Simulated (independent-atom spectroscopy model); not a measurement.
## Microprobe k-ratios of ErPd₃

Material: ErPd₃, density 12.062 g/cm³ (from a cell in the Crystallography Open Database). k-ratios are calculated against notional pure-element standards by Monte Carlo with 8000 tracks; absorption is included, secondary fluorescence is not, and H to Be give no line.

Input settings:

```yaml
task: "epma"
elements: ["Er", "Pd"]
counts: [1, 3]
density: 12.062   # g/cm^3
beam_energy: 15.0   # keV
take_off_angle: 40   # deg
```

Beam 15 keV at normal incidence, take-off angle 40°.

```csv
line,mass share (%),k-ratio,k / mass fraction,escaping fraction,mean depth (nm)
Er Lα,34.4,0.315,0.92,0.95,100
Pd Lα,65.6,0.615,0.94,0.79,140
```

Run: 0.57 s of CPU time on 1 thread of Intel(R) Xeon(R) Processor @ 2.60GHz (shared host), peak memory 0.87 GiB. The time includes the standards where they had not yet been cached.
